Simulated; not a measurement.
**AuCu3-type AcCu3**

The computed numbers are results of PBEsol, scalar-relativistic (no spin polarisation) in a plane-wave PAW code at 600 eV, Γ-centred 8×8×8 mesh, 0.05 eV Gaussian smearing; PAW files: the program's generated set soft_2.

```yaml
crystal:
  lattice:
    - [4.29668, 0.00000, 0.00000]
    - [0.00000, 4.29668, 0.00000]
    - [0.00000, 0.00000, 4.29668]
  atoms:
    - { symbol: Ac, position: [0.00000, 0.00000, 0.00000] }
    - { symbol: Cu, position: [0.00000, 0.50000, 0.50000] }
    - { symbol: Cu, position: [0.50000, 0.50000, 0.00000] }
    - { symbol: Cu, position: [0.50000, 0.00000, 0.50000] }
```

The start was a prototype's sites filled with these elements, not a measured cell.

Cell and atoms are those of this level's equilibrium.

The cell has space group Pm-3m (read at 0.01 Å). In it the stress is 0.00, 0.00, 0.00, 0.00, 0.00, 0.00 GPa and the largest force component 0.000 eV/Å. Each change below starts from this cell, without further relaxation. Stress is in GPa, positive in compression, in the order xx, yy, zz, yz, xz, xy; energies are counted from the cell above and are free energies with the smearing's entropy, which match forces and stress in a metal.

Question: What happens when atom 2 (Cu) is moved by 0.20 Å along x?

Answer: The energy changes by -42.9 meV per cell, and the force on it along the shift is 0.417 eV/Å (−F/u = -2.09 eV/Å²). Stress: 0.33, -0.12, -0.12, 0.00, 0.00, 0.00.
| atom | Fx (eV/Å) | Fy | Fz |
| --- | --- | --- | --- |
| Ac1 | -0.181 | 0.000 | 0.000 |
| Cu2 | 0.417 | 0.000 | 0.000 |
| Cu3 | -0.118 | 0.000 | 0.000 |
| Cu4 | -0.118 | 0.000 | 0.000 |

Question: What stress follows from an engineering strain of 1 % in xx, atoms carried along?

Answer: -0.56, -0.64, -0.64, 0.00, 0.00, 0.00 GPa; the energy changes by 1.4 meV per cell.
The stress across the strain changes more than along it (C12 over C11 with clamped atoms), which a stable cubic crystal can't show: the cell is unstable or the mesh too coarse.
The change of the stress over the strain gives a clamped-atom stiffness of about 57 GPa for this component, a secant value that lies under the elastic constant in tension and over it in compression, by several per cent for each per cent of strain.
In a harmonic crystal the energy would rise by V(½Cε² − σ₀ε), with σ₀ the stress of the unstrained cell, = 1.4 meV, which matches.

Scalar-relativistic only: spin–orbit splittings of the heavy atoms' levels are missing. A displaced or strained copy of the relaxed cell lay 10.7 meV/atom lower, so the structure isn't a true minimum at this level.

Cost: 3 timed runs behind this (PBEsol single point; inputs of 4 atoms) took 14 to 24 s of wall time each, on 4 threads (processor not recorded). The program was a development build.
